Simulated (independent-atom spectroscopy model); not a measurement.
## X-ray reflectivity of Be / NbN / InP / Pt / Al₂O₃

Model calculation of the specular X-ray reflectivity by Parratt recursion with Névot-Croce roughness and Henke factors; no beam divergence or background; θ is the grazing angle of incidence, not 2θ. Photon energy 8047.8 eV; layers from the top.

| layer | density (g/cm³) | thickness (nm) | roughness of its top (nm) |
| --- | --- | --- | --- |
| Be | 1.71 | 50.1 | 0.95 |
| NbN | 8.23 | 1.87 | 0.59 |
| InP | 4.3 | 3.53 | 0.25 |
| Pt | 20.98 | 6.05 | 0.58 |
| Al₂O₃ | 3.95 | substrate | 0.51 |

(θ (°), log₁₀ R): (0.070, 0.00), (0.090, 0.00), (0.110, 0.00), (0.130, 0.00), (0.150, 0.00), (0.170, 0.00), (0.190, -0.02), (0.210, -0.02), (0.230, -0.04), (0.250, -0.05), (0.270, -0.04), (0.290, -0.07), (0.310, -0.09), (0.330, -0.08), (0.350, -0.11), (0.370, -0.15), (0.390, -0.15), (0.410, -0.18), (0.430, -0.25), (0.450, -0.27), (0.470, -0.31), (0.490, -0.40), (0.510, -0.46), (0.530, -0.47), (0.550, -0.55), (0.570, -0.60), (0.590, -0.59), (0.610, -0.62), (0.630, -0.68), (0.650, -0.69), (0.670, -0.71), (0.690, -0.79), (0.710, -0.86), (0.730, -0.91), (0.750, -1.00), (0.770, -1.14), (0.790, -1.27), (0.810, -1.38), (0.830, -1.58), (0.850, -1.84), (0.870, -2.06), (0.890, -2.23), (0.910, -2.41), (0.930, -2.51), (0.950, -2.45), (0.970, -2.28), (0.990, -2.16), (1.010, -2.13), (1.030, -2.13), (1.050, -2.09)

The reflectivity stays below one half from 0.47° on. Away from its ends the grid shows 1 minimum deeper than 0.02 in log₁₀ R, and log₁₀ R is -2.1 at 1.05°. Above the critical angle this step would barely resolve the fastest fringes.
